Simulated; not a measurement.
## YNb₆Sn₆ — Sn-119 Mössbauer parameters

Cell: a refined structure from the COD.

```cif
data_YNb6Sn6
_symmetry_space_group_name_H-M 'P6/mmm'
_symmetry_Int_Tables_number 191
_cell_length_a 5.7498
_cell_length_b 5.7498
_cell_length_c 9.5003
_cell_angle_alpha 90.000
_cell_angle_beta 90.000
_cell_angle_gamma 120.000
loop_
_atom_site_label
_atom_site_type_symbol
_atom_site_symmetry_multiplicity
_atom_site_Wyckoff_symbol
_atom_site_fract_x
_atom_site_fract_y
_atom_site_fract_z
Y Y 1 b 0.0000 0.0000 0.5000
Nb Nb 6 i 0.5000 0.0000 0.2507
Sn8 Sn 2 e 0.0000 0.0000 0.1705
Sn10 Sn 2 c 0.6667 0.3333 0.0000
Sn12 Sn 2 d 0.6667 0.3333 0.5000
```

One atom of each set is listed.

Method: Kohn–Sham DFT, PBE, plane waves and PAW, scalar-relativistic, 420 eV cutoff, Γ-centred 7×7×4 k-points, Fermi–Dirac smearing 0.05 eV.

Isomer shifts (against SnO₂) follow from the electron density at the nucleus, δ = α(ρ − ρ₀), with α = 0.099 mm s⁻¹ a₀³ and ρ₀ = 183191.44 a₀⁻³ from a line fitted to 8 measured compounds at this level of theory (rms miss 0.12 mm/s). ΔE_Q = ½eQV_zz(1 + η²/3)^½ with Q = -0.132 b for the 23.9 keV state.

**Question.** Give the isomer shift and quadrupole splitting of each Sn site.

**Answer.** 

```json
{"site": "Sn8", "atoms": "2", "first shell": "6 Nb at 2.97 Å, 1 Y at 3.13 Å, 7 Sn at 3.24–3.69 Å", "ρ − ρ₀ (a₀⁻³)": "16.9", "δ (mm/s)": "1.67", "ΔE_Q (mm/s)": "-1.41", "η": "0.00"}
{"site": "Sn10", "atoms": "2", "first shell": "6 Nb at 2.90 Å", "ρ − ρ₀ (a₀⁻³)": "18.7", "δ (mm/s)": "1.85", "ΔE_Q (mm/s)": "2.15", "η": "0.00"}
{"site": "Sn12", "atoms": "2", "first shell": "6 Nb at 2.89 Å, 3 Y at 3.32 Å, 3 Sn at 3.32 Å", "ρ − ρ₀ (a₀⁻³)": "16.6", "δ (mm/s)": "1.64", "ΔE_Q (mm/s)": "1.72", "η": "0.00"}
```

The shifts of Sn8, Sn10, Sn12 are in the range of covalently or intermetallically bonded tin.

At this cell the principal stresses reach 5 GPa in size with PBE, which can matter for small gradients. The run finds no gap above 0.1 eV (a metal, or nearly one), so the gradients can move by 10 % or more with the k-mesh. Without spin–orbit coupling (the program notes it for Nb, Sn and Y) the gradients can shift by some per cent, and by up to a factor of two, as the program warns.

Hardware: 1 thread of Arm Neoverse V1 (aarch64; 28 cores open to the job, memory cap 3.0 GiB, no GPU), a shared host with a load of 0.9 a core. Wall time 65 s, CPU time 65 s, peak memory 0.88 GiB.
